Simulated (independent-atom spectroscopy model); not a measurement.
## X-ray reflectivity of Ir / HfO₂ / Au / SiC

Model calculation of the specular X-ray reflectivity by Parratt recursion with Névot-Croce roughness and Henke factors; no beam divergence or background; θ is the grazing angle of incidence, not 2θ. Photon energy 8047.8 eV; layers from the top.

```csv
layer,density (g/cm³),thickness (nm),roughness of its top (nm)
Ir,19.68,15.7,0.69
HfO₂,8.84,2.44,0.49
Au,17.46,2.1,0.57
SiC,3.21,substrate,0.22
```

(θ (°), log₁₀ R): (0.100, -0.02), (0.150, -0.02), (0.200, -0.03), (0.250, -0.04), (0.300, -0.06), (0.350, -0.07), (0.400, -0.09), (0.450, -0.12), (0.500, -0.17), (0.550, -0.32), (0.600, -0.72), (0.650, -1.24), (0.700, -1.19), (0.750, -1.24), (0.800, -2.09), (0.850, -2.03), (0.900, -1.49), (0.950, -1.67), (1.000, -2.63), (1.050, -2.34), (1.100, -1.90), (1.150, -2.05), (1.200, -2.77), (1.250, -3.07), (1.300, -2.52), (1.350, -2.59), (1.400, -3.24), (1.450, -4.38), (1.500, -3.29), (1.550, -3.35), (1.600, -4.28), (1.650, -4.11), (1.700, -3.51), (1.750, -3.60), (1.800, -4.19), (1.850, -4.02), (1.900, -3.62), (1.950, -3.63), (2.000, -3.95), (2.050, -4.21), (2.100, -4.00), (2.150, -3.97), (2.200, -4.23), (2.250, -4.66), (2.300, -4.61), (2.350, -4.52), (2.400, -4.73), (2.450, -5.03), (2.500, -4.83), (2.550, -4.66)

The reflectivity stays below one half from 0.55° on. Away from its ends the grid shows 10 minima deeper than 0.02 in log₁₀ R, and log₁₀ R is -4.7 at 2.55°.
